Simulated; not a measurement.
GdMnSi in space group P4/nmm (No. 129; Gd on 2c, Mn on 2a, Si on 2c), the unnamed program at the PBE level (PAW), all energies at zero smearing, with the estimated change up to a 700 eV cutoff added, with one set of potentials and settings (totals compare only within such a set). Cell of 6 atoms (2 Gd, 2 Mn, 2 Si): -27737.123 eV.

| element | reference phase | E (eV/atom) |
|---|---|---|
| Gd | P6_3/mmc, 2 atoms in the cell, antiferromagnetic (real Gd orders ferromagnetically) | -9332.2281 |
| Mn | I-43m, 29 atoms in the cell, spin-polarised | -3898.8617 |
| Si | Fd-3m, 2 atoms in the cell | -635.8096 |

Formation energy per atom, worked out: (-27737.123 − 2×(-9332.2281) − 2×(-3898.8617) − 2×(-635.8096))/6 = -0.554 eV/atom (-53 kJ per mol of atoms), at 0 K, without zero-point energy or fitted corrections.

The workflow started from a Materials Project entry (that database holds measured and hypothetical structures alike); the Crystallography Open Database files this formula in space group No. 129, but the cells were not matched. Its standing as an ambient phase is unchecked. The cell was relaxed with PBE under the symmetry of its start, as lowered by the spin order; whether a distortion lowers the energy is not shown. The final state is ferrimagnetic, chosen from three distinct collinear orders compared on coarser meshes (this one, the ferromagnetic one, and one with the spins alternating within both the Gd and the Mn sites), not a proven ground state. The 4f shell is in the valence, and the state reached may lie above the lowest one. No Hubbard U is applied. The references are the lowest solids computed at this level, not always the standard phases. Spin–orbit coupling is left out wherever it is not named.

Potentials: the later of the program's two PAW sets.
